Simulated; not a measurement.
Ce in space group Cmcm (No. 63; Ce on 4c) under volume change, LDA (plane waves, PAW), shape and atoms relaxed at each volume.

| V (Å³/atom) | E − E(relaxed) (meV/atom) | P (GPa) |
|---|---|---|
| 20.861 | [?] | [?] |
| 21.549 | 17.4 | 4.29 |
| 22.237 | 4.2 | 1.97 |
| 22.924 | 0.0 | 0.00 |
| 23.612 | [?] | [?] |
| 24.300 | 14.7 | -3.26 |
| 24.988 | 31.4 | -4.48 |

**Question.** Fill in the missing entries.

**Answer.** 
- 20.861, E − E(relaxed) (meV/atom): 41.8
- 20.861, P (GPa): 7.10
- 23.612, E − E(relaxed) (meV/atom): 3.9
- 23.612, P (GPa): -1.77

**Question.** What does a third-order Birch–Murnaghan fit give for V₀, B₀ and B′?

**Answer.** V₀ = 22.91 Å³/atom, B₀ = 62.1 GPa, B′ = 4.2.

The workflow started from an entry of the Crystallography Open Database (COD), which files this formula under 3 space groups. It is not the phase usual at ambient conditions (space group No. 225). The LDA relaxation kept the symmetry of its start; its stability against distortions is not shown here. The workflow began spin-polarised and lost its moments. The 4f shell is in the valence. No Hubbard U is applied. Spin–orbit coupling is left out wherever it is not named.

Potentials: the later of the program's two PAW sets.
